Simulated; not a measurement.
SrO:
```yaml
crystal:
  lattice:
    - [3.55485, 0.00000, 0.00000]
    - [0.00000, 3.55485, 0.00000]
    - [0.00000, 0.00000, 31.00000]
  atoms:
    - { symbol: Sr, position: [0.00000, 0.50000, 0.45855] }
    - { symbol: O, position: [0.50000, 0.00000, 0.46193] }
    - { symbol: O, position: [0.00000, 0.50000, 0.53807] }
    - { symbol: Sr, position: [0.50000, 0.00000, 0.54145] }
```
The layer is periodic in x and y and isolated along z.

Relaxed with r²SCAN+D4. Special points in fractions of this cell's reciprocal vectors: M (0.500, 0.500, 0.000); Γ (0.000, 0.000, 0.000); X (0.000, 0.500, 0.000).

List the band energies nearest the valence-band maximum at these points for plane-wave PAW r²SCAN+D4 with spin–orbit coupling.

In eV from the valence-band maximum; about four levels below and three above (degenerate sets whole), none deeper than 8.9 eV; … stands for higher levels left out; points with the same levels are listed once.

```tsv
k	below	above
M	-0.11 -0.11 -0.11 -0.11	…
Γ	-0.05 -0.05 0.00 0.00	2.48 2.48 2.94 2.94
X	-0.94 -0.94 -0.94 -0.94	…
```

Space group P4/nmm (square). The layer was typed in or built on a layer type; whether it exists free-standing was not checked. The cell was relaxed with r²SCAN+D4 under the symmetry of its start; whether a distortion lowers the energy is not shown.

Potentials: the later of the program's two PAW sets.
